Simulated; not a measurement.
## Computed properties of Ta₂BN

Ta$_{2}$BN:
Space group R-3m, hexagonal axes (No. 166); a = b = 3.170 Å, c = 15.690 Å, α = β = 90.00°, γ = 120.00°

```
atom  site  symmetry       x       y       z
----  ----  --------  ------  ------  ------
Ta      6c        3m  0.0000  0.0000  0.2536
N       3b       -3m  0.0000  0.0000  0.5000
B       3a       -3m  0.0000  0.0000  0.0000
```
(The calculation used a cell of 4 atoms; values per cell refer to that cell.)

Space group R-3m (No. 166); conventional cell a = 3.1703 Å, b = 3.1703 Å, c = 15.6897 Å, α = 90.00°, β = 90.00°, γ = 120.00°.

Method: r²SCAN in a plane-wave PAW code. Geometry: relaxed at this level of theory. Other levels are named where they apply.

Cell and energy:

- Volume per atom = 11.38 Å³
- Density = 14.11 g/cm³
- Formation energy from the elements (no fitted shifts) = -0.90 eV/atom

Electronic structure:

* **Electronic character**: metallic (no gap)
* **Density of states at the Fermi level**: 0.30 states/eV per atom (mean over ±0.08 eV)
* **Gap with spin–orbit coupling**: none (metallic)

Mechanics:

- Bulk modulus (Birch–Murnaghan fit) = 2970 kbar
- Pressure derivative B′ = 4.3

Charges:

Bader charges: Ta +1.83, N -1.80, B -1.85 e

The start of the workflow was typed in or built on a structure type; neither database checked (COD, Materials Project) lists it. Its standing as an ambient phase is unchecked. The r²SCAN relaxation kept the symmetry of its start; whether a distortion lowers the energy is not shown. The run is not spin-polarised. The references are the lowest solids computed at this level, not always the standard phases (solids in place of the gases). Scalar-relativistic: spin–orbit coupling is off unless named, which matters more the heavier the elements.

Potentials: the earlier of the program's two PAW sets. The files were generated under PBE; for other functionals the program regenerates the frozen cores, and for LDA and PBEsol the local potential too.
